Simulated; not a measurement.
Ba$_{2}$Zn$_{3}$As$_{2}$O$_{2}$:
```cif
data_As4Ba4O4Zn6
_chemical_formula_sum 'Ba4 Zn6 As4 O4'
_space_group_name_H-M_alt 'I4/mmm'
_space_group_IT_number 139
_space_group_name_Hall '-I 4 2'
_cell_length_a 4.16775
_cell_length_b 4.16775
_cell_length_c 19.91840
_cell_angle_alpha 90.000
_cell_angle_beta 90.000
_cell_angle_gamma 90.000
loop_
_atom_site_label
_atom_site_type_symbol
_atom_site_symmetry_multiplicity
_atom_site_Wyckoff_symbol
_atom_site_fract_x
_atom_site_fract_y
_atom_site_fract_z
_atom_site_occupancy
Ba1 Ba 4 e 0.00000 0.00000 0.41129 1
Zn1 Zn 2 a 0.00000 0.00000 0.00000 1
Zn2 Zn 4 d 0.00000 0.50000 0.25000 1
As1 As 4 e 0.00000 0.00000 0.17525 1
O1 O 4 c 0.00000 0.50000 0.00000 1
```
(The calculation used a cell of 9 atoms; values per cell refer to that cell.)

Relaxed at zero pressure with r²SCAN (plane waves, PAW).

The volume is lowered by 3 % and shape and atoms relax at that volume. What pressure results, and how do the axes share the change?

2.2 GPa; a -0.6 %, b -0.6 %, c -1.7 %; the energy rises by 4 meV/atom.

The gap sampled on the k-mesh is 0.66 eV before. And after?

0.61 eV.

Give the new structure.


Space group I4/mmm (No. 139); a = 4.1411 Å, b = 4.1411 Å, c = 19.5707 Å, α = 90.00°, β = 90.00°, γ = 90.00°

| atom | site | symmetry | x | y | z |
|---|---|---|---|---|---|
| Ba | 4e | 4mm | 0.0000 | 0.0000 | 0.4105 |
| Zn | 2a | 4/mmm | 0.0000 | 0.0000 | 0.0000 |
| Zn | 4d | -4m2 | 0.0000 | 0.5000 | 0.2500 |
| As | 4e | 4mm | 0.0000 | 0.0000 | 0.1743 |
| O | 4c | mmm. | 0.0000 | 0.5000 | 0.0000 |

The phase is kept; no other phase was compared at this pressure.

The workflow started from a Materials Project entry (that database holds measured and hypothetical structures alike); the Crystallography Open Database copy checked does not list it. Whether it is the stable phase at ambient conditions was not checked. The cell was relaxed with r²SCAN under the symmetry of its start; whether a distortion lowers the energy is not shown. Spin–orbit coupling is left out wherever it is not named.

Potentials: the later of the program's two PAW sets.
